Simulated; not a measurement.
## Calculated quadrupolar parameters for CdSe

The cell is a COD entry (the entry's cell lengths or inner coordinates differ somewhat from later room-temperature determinations), atoms as given.

```xyz
4
Lattice="4.3000 0.0000 0.0000 -2.1500 3.7239 0.0000 0.0000 0.0000 7.0200" Properties=species:S:1:pos:R:3 pbc="T T T"
Cd    0.0000    2.4826    0.0000
Cd    2.1500    1.2413    3.5100
Se    0.0000    2.4826    2.7027
Se    2.1500    1.2413    6.2127
```

Sites (sets of like atoms) are named by element and the number of their first atom in this list.

Level of theory: DFT, PBE, plane waves and PAW, scalar-relativistic, 420 eV cutoff, Γ-centred 8×8×4 k-points, Fermi–Dirac smearing 0.02 eV.

V_zz is the principal component of the electric field gradient with the largest magnitude, η = (V_xx − V_yy)/V_zz and C_Q = eQV_zz/h.

```
site  atoms (order as listed)          first shell  V_zz (10²¹ V/m²)     η  C_Q (MHz)
  Cd                     1, 2  4 Se at 2.61–2.70 Å              3.00  0.00          –
  Se                     3, 4  4 Cd at 2.61–2.70 Å             -1.63  0.00          –
```

An axis of threefold or higher order runs through Cd and Se, so V_zz lies along it and η is zero.

Cd, Se have no stable isotope with a ground-state quadrupole moment in the table, so no C_Q is given.

The largest force is 0.3 eV/Å, so the atoms aren't at the calculated equilibrium and relaxing them would move these values. Without spin–orbit coupling (the program notes it for Cd) the gradients can shift by some per cent, and by up to a factor of two, as the program warns.

The run behind this (4 atoms in its input) needed 17 s on one thread of Arm Neoverse V2, with a peak memory of 0.44 GiB. Launch command: `dft run input.yaml --threads 1 --pin off --max-ram 3072MiB --backend cpu --events-out ev --progress --plain --runs-dir out`. The host was shared, so the time is rough. The program was a development build.
